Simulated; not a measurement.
A starting guess for CuAu:

```
CELL_PARAMETERS angstrom
      2.80000     0.00000     0.00000
      0.00000     2.80000     0.00000
      0.00000     0.00000     3.67000
ATOMIC_POSITIONS crystal
  Cu 0.50000 0.50000 0.50000
  Au 0.00000 0.00000 0.00000
```

Problem. What pressure does the unnamed program at the PBE level (PAW) find here?

Solution. 6.7 GPa.

Problem. Cell and atoms are relaxed under the start's symmetry. What changes?

Solution. The volume grows by 4.3 % and the energy changes by -15 meV/atom; space group P4/mmm. Structure at the end of this first relaxation, on a coarse k-mesh:
```
CELL_PARAMETERS angstrom
      2.88911     0.00000     0.00000
      0.00000     2.88911     0.00000
      0.00000     0.00000     3.59534
ATOMIC_POSITIONS crystal
  Cu 0.50000 0.50000 0.50000
  Au 0.00000 0.00000 0.00000
```

The PBE relaxation kept the symmetry of its start. The run is not spin-polarised. Scalar-relativistic: spin–orbit coupling is off unless named, which matters more the heavier the elements.

Potentials: the later of the program's two PAW sets.
